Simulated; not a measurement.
A starting guess for AlSi₃C₃N:

```yaml
crystal:
  lattice:
    - [3.08500, 0.00000, 0.00000]
    - [-1.54250, 2.67169, 0.00000]
    - [0.00000, 0.00000, 10.06273]
  atoms:
    - { symbol: Al, position: [0.33333, 0.66667, 0.00000] }
    - { symbol: N, position: [0.33333, 0.66667, 0.18895] }
    - { symbol: Si, position: [0.66667, 0.33333, 0.24862] }
    - { symbol: C, position: [0.66667, 0.33333, 0.43897] }
    - { symbol: Si, position: [0.33333, 0.66667, 0.49908] }
    - { symbol: C, position: [0.33333, 0.66667, 0.68943] }
    - { symbol: Si, position: [0.66667, 0.33333, 0.74954] }
    - { symbol: C, position: [0.66667, 0.33333, 0.93989] }
```

### Question
What pressure and largest force component does DFT-PBE with PAW potentials find here?

### Answer
6.2 GPa and 2.37 eV/Å.

### Question
Cell and atoms are relaxed under the start's symmetry. What changes?

### Answer
The volume grows by 3.4 % and the energy changes by -54 meV/atom; space group P3m1. Structure at the end of this first relaxation, on a coarse k-mesh:
```yaml
crystal:
  lattice:
    - [3.12255, 0.00000, 0.00000]
    - [-1.56128, 2.70421, 0.00000]
    - [0.00000, 0.00000, 10.15173]
  atoms:
    - { symbol: Al, position: [0.33333, 0.66667, 0.98699] }
    - { symbol: N, position: [0.33333, 0.66667, 0.19773] }
    - { symbol: Si, position: [0.66667, 0.33333, 0.25411] }
    - { symbol: C, position: [0.66667, 0.33333, 0.43604] }
    - { symbol: Si, position: [0.33333, 0.66667, 0.50363] }
    - { symbol: C, position: [0.33333, 0.66667, 0.68656] }
    - { symbol: Si, position: [0.66667, 0.33333, 0.75467] }
    - { symbol: C, position: [0.66667, 0.33333, 0.93477] }
```

The start of the workflow was typed in or built on a structure type; neither database checked (COD, Materials Project) lists it. Whether it is the stable phase at ambient conditions was not checked. The cell was relaxed with PBE under the symmetry of its start; its stability against distortions is not shown here.

Potentials: the earlier of the program's two PAW sets.
